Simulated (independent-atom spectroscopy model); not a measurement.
X-ray reflectivity of ZrO₂ / Si

Simulated: specular X-ray reflectivity by Parratt recursion with Névot-Croce roughness and Henke factors; no beam divergence or background; θ is the grazing angle of incidence, not 2θ. Photon energy 17479.3 eV; layers from the top.

| layer | density (g/cm³) | thickness (nm) | roughness of its top (nm) |
| --- | --- | --- | --- |
| ZrO₂ | 5.29 | 6.72 | 0.92 |
| Si | 2.33 | substrate | 0.27 |

(θ (°), log₁₀ R): (0.100, -0.02), (0.150, -0.64), (0.200, -1.21), (0.250, -1.91), (0.300, -2.95), (0.350, -3.91), (0.400, -3.26), (0.450, -3.26), (0.500, -3.54), (0.550, -4.07), (0.600, -4.90), (0.650, -4.89), (0.700, -4.64), (0.750, -4.67), (0.800, -4.87), (0.850, -5.14), (0.900, -5.35), (0.950, -5.43), (1.000, -5.49), (1.050, -5.59), (1.100, -5.72), (1.150, -5.85), (1.200, -5.96), (1.250, -6.07), (1.300, -6.17), (1.350, -6.28), (1.400, -6.38), (1.450, -6.49), (1.500, -6.59), (1.550, -6.69), (1.600, -6.80), (1.650, -6.90), (1.700, -7.00), (1.750, -7.11), (1.800, -7.21), (1.850, -7.31), (1.900, -7.42), (1.950, -7.52), (2.000, -7.62), (2.050, -7.73), (2.100, -7.83), (2.150, -7.94), (2.200, -8.04), (2.250, -8.15), (2.300, -8.26), (2.350, -8.36), (2.400, -8.47), (2.450, -8.58), (2.500, -8.69), (2.550, -8.80), (2.600, -8.91)

The reflectivity stays below one half from 0.15° on. Away from its ends the grid shows 2 minima deeper than 0.02 in log₁₀ R, and log₁₀ R is -8.9 at 2.6°.
